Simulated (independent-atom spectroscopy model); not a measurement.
## Angle-resolved photoemission from 1.6 nm CuO on SrTiO₃

Model calculation of the angle-resolved photoelectron peak ratio of a uniform film on a substrate, with effective attenuation lengths from TPP-2M inelastic mean free paths (nominal band gaps) corrected for elastic scattering by the single-scattering albedo, Dirac-Hartree-Slater cross sections, magic-angle geometry in the dipole approximation. Angles are from the surface normal. Film CuO (5.98 g/cm³) on SrTiO₃ (5.12 g/cm³), photon energy 1253.6 eV, peaks Cu 2p3/2 (film) and Ti 2p3/2 (substrate).

Attenuation lengths: 0.636 nm for the film peak in the film, 1.29 nm for the substrate peak in the film and 1.37 nm in the substrate.

The ratio is R = R∞·[1 − exp(−d/(L_f cos θ))]/exp(−d/(L_s cos θ)), with L_f and L_s the first two lengths and R∞ = 3.920 the ratio of the bulk signals, which holds the third.

```csv
emission angle (°),film/substrate ratio
0,12.4
10,12.7
20,13.6
30,15.5
40,19.0
45,21.9
50,26.3
55,33.5
```
